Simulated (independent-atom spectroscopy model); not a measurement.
**Simulated characterisation of Cu₃P₂O₈**

Density 4.492 g/cm³ (from a cell in the Crystallography Open Database); formula mass 381 g/mol; mass fractions Cu 50.1 %, P 16.3 %, O 33.6 %.

**Neutron scattering length density.** Computed from tabulated neutron scattering lengths and cross sections; absorption goes as the wavelength, and magnetic scattering is left out.

Wavelength 2.5 Å.

* Scattering length density: 5.68 × 10⁻⁶ Å⁻²
* Critical q: 0.0169 Å⁻¹
* Absorption coefficient: 0.115 cm⁻¹
* Incoherent coefficient: 0.0118 cm⁻¹
* N × coherent cross section (no crystal structure): 0.447 cm⁻¹
* 1/e length, absorption and incoherent: 78.6 mm
* X-ray scattering length density at Cu Kα (rₑNΣf₁, Henke): 35.3 × 10⁻⁶ Å⁻²

**Ion backscattering.** Simulated ion backscattering from a thin film (Rutherford cross sections with L'Ecuyer screening, mean atomic weights, no energy loss or resonances); ideal resolution, and atoms about as light as the ion give no peak.

Conditions: 0.3 MeV ¹H ions, scattering angle 165°.

| energy (keV) | assignment | relative intensity | kinematic factor | cross section (b/sr) |
| --- | --- | --- | --- | --- |
| 234.1 | O | 20.4 | 0.7805 | 0.944 |
| 264.0 | P | 18.0 | 0.8799 | 3.33 |
| 281.9 | Cu | 100.0 | 0.9396 | 12.3 |
